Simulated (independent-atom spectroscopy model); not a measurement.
# Electron backscattering and penetration of Pr₂Ni₃P₄

Material: Pr₂Ni₃P₄, density 6.613 g/cm³ (from a DFT-relaxed cell). Monte Carlo simulation with 6000 electron tracks, free-atom Dirac elastic cross sections and the Joy-Luo stopping power; no straggling, secondaries or channelling.

Input settings:

```yaml
task: "sem"
elements: ["Pr", "Ni", "P"]
counts: [2, 3, 4]
density: 6.613   # g/cm^3
beam_energy: [15, 20, 50]   # keV
tilt: 0   # deg
```

Beam tilt 0° from the normal.

| beam (keV) | backscatter coefficient | mean exit energy / beam energy | depth holding 99 % of tracks (nm) | median deposition depth (nm) | radius holding 90 % of exits (nm) |
| --- | --- | --- | --- | --- | --- |
| 15 | 0.36 | 0.71 | 840 | 260 | 470 |
| 20 | 0.35 | 0.71 | 1400 | 420 | 770 |
| 50 | 0.35 | 0.71 | 6200 | 1900 | 3500 |

Run: 2.6 s of CPU time on 1 thread of Intel(R) Xeon(R) Processor @ 2.60GHz (shared host), peak memory 0.87 GiB.
